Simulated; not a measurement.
T-carbon (diamond with each atom replaced by a C₄ tetrahedron; space group Fd-3m, No. 227; C on 32e) at seven volumes, the unnamed program at the PBE level (PAW), atoms relaxed at each in a fixed cubic cell. One row is withheld.

| V (Å³/atom) | P (GPa) | gap on the k-mesh (eV) |
|---|---|---|
| 12.063 | ? | ? |
| 12.460 | 11.10 | 2.21 |
| 12.858 | 5.15 | 2.24 |
| 13.256 | -0.01 | 2.28 |
| 13.653 | -4.47 | 2.32 |
| 14.051 | -8.32 | 2.37 |
| 14.449 | -11.64 | 2.41 |

**Question.** Fit the shown pressures and predict the withheld one.

**Answer.** P = (3/2)B₀(x^(7/2) − x^(5/2))[1 + (3/4)(B′ − 4)(x − 1)] with x = (V₀/V)^(2/3). Least squares on the six rows gives V₀ = 13.255 Å³/atom, B₀ = 159 GPa, B′ = 3.86. At V = 12.063, x = 1.0648 and P = 17.97 GPa. The run itself gave 17.97 GPa.

**Question.** Do the same for the gap.

**Answer.** A parabola in y = ln(V/V₀) gives E_g = 2.28 + (1.3)y + (3)y² eV; at y = -0.0942 that is 2.18 eV. The run gave 2.12 eV, so one smooth curve does not hold; the edges may move to other bands or points.

The start of the workflow was typed in or built on a structure type. Its sites differ from those of diamond, the usual carbon phase in this space group. The PBE relaxation kept the symmetry of its start; whether a distortion lowers the energy is not shown.

Potentials: the earlier of the program's two PAW sets.
